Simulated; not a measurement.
**From formation energies to a reaction energy: Sb3As**

Theory: DFT PBE, scalar-relativistic, plane waves, PAW. Settings: cutoff 420 eV, Γ-centred meshes spaced at most about 0.3 Å⁻¹, and about 0.25 Å⁻¹ or finer for metals (2π included), Gaussian smearing. No spin polarisation.

The zero of energy is the elements' standard structures at the same level; no fitted shifts are applied.

These are static total energies at zero pressure. These runs have no spin–orbit coupling, which can matter for Sb. The reference form of As is held partly by dispersion forces, which this level lacks.

A trial structure of Sb3As (reached from: random cell; relaxed: space group P6/mmm (No. 191), a = 6.305 Å, c = 3.066 Å) has a formation energy of 0.383 eV/atom. At its composition the lowest mixture among the elements and 1 reference phase computed alike (others may be missing) consists of these:

```
     phase             source  ΔE_f (eV/atom)
Sb (solid)            element          -0.002
SbAs (R3m)  Materials Project          -0.010
```

The lowest database cell of Sb (-0.002) lies slightly below the reference, hence the non-zero entry.

Q: Write the balanced decomposition and find its energy per atom, per formula unit and per mole of formula units.

A: Balancing Sb and As gives Sb3As → 2 Sb + SbAs. The left side holds 4 atoms, and the products take 2/4 (Sb) and 2/4 (SbAs) of them. The mixture therefore lies at 2/4 × (-0.002) + 2/4 × (-0.010) = -0.006 eV/atom. The reaction energy is -0.006 − (0.383) = -0.389 eV/atom. Times 4 atoms that is -1.556 eV per Sb3As, and times 96.485 it is -150 kJ per mole of Sb3As. Decomposition is downhill, so the trial structure is unstable against this mixture.
